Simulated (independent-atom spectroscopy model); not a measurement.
Simulated: angle-resolved photoelectron peak ratio of a uniform film on a substrate, with effective attenuation lengths from TPP-2M inelastic mean free paths (nominal band gaps) corrected for elastic scattering by the single-scattering albedo, Dirac-Hartree-Slater cross sections, magic-angle geometry in the dipole approximation. Angles are from the surface normal. Film Nb₂O₅ (4.4 g/cm³) on Si (2.33 g/cm³), photon energy 1253.6 eV, peaks O 1s (film) and Si 2s (substrate).

Attenuation lengths: 1.34 nm for the film peak in the film, 1.91 nm for the substrate peak in the film and 2.33 nm in the substrate.

Q: The model is R = R∞·[1 − exp(−d/(L_f cos θ))]/exp(−d/(L_s cos θ)), with L_f and L_s the lengths of the film and substrate peaks in the film, and R∞ = 1.898 the ratio of the two bulk signals. How thick is the film?

```csv
emission angle (°),film/substrate ratio
0,0.653
10,0.664
20,0.698
30,0.762
40,0.872
45,0.953
50,1.06
55,1.21
```

A: d = 0.43 nm. At normal emission 1 − exp(−d/L_f) = 0.274 and exp(−d/L_s) = 0.798, which gives R ≈ 0.653.
